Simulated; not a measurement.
Structures of CaPtPb: which is lowest?

Plane-wave DFT with scalar-relativistic PAW potentials, cutoff 420 eV, Γ-centred meshes chosen by cell and gap, Gaussian smearing with energies taken to zero width. Every cell was relaxed (cell and atoms) in a run of its own, within the symmetry of its start. Functional: PBE.

Relaxed structures (starts from databases or built by putting these elements on another compound's sites):
A. P4/nmm, 6 atoms in the computed cell, a = 4.642 Å, c = 7.286 Å; sites (symmetry × multiplicity) Ca 4mm × 2, Pt 4mm × 2, Pb -4m2 × 2; start: built
B. P6_3/mmc, 6 atoms in the computed cell, a = 4.857 Å, c = 6.917 Å; sites (symmetry × multiplicity) Ca -3m. × 2, Pt -6m2 × 2, Pb -6m2 × 2; start: built

**Question.** Rank them by energy. Could pressure change the order?

**Answer.**
| structure | group | E − E(lowest) (meV/atom) | V (Å³/atom) | gap on mesh (eV) |
| --- | --- | --- | --- | --- |
| B | P6_3/mmc | 0.0 | 23.56 | 0.00 |
| A | P4/nmm | 163 | 26.16 | 0.00 |

B is lowest, 163 meV/atom under A. The lowest is also the densest of these, so pressure wouldn't bring one of the others in at first order. Other structures may lie lower than all of these, and vibrations aren't counted.

Spin-orbit coupling is left out, which matters for the bands of heavy elements. For Tl, Pb and Bi spin-orbit coupling shifts energies too.

Of two timed runs behind this (PBE cell relaxation; inputs of 6 atoms), the shorter needed 2.3 min of wall time and the longer 3.1 min, on one thread of Arm Neoverse V1. Launch command: `dft run input.yaml --threads 1 --pin off --max-ram 2560MiB --backend cpu --events-out ev --progress --plain --runs-dir out`. The hosts were shared with other jobs. The program was a development build.
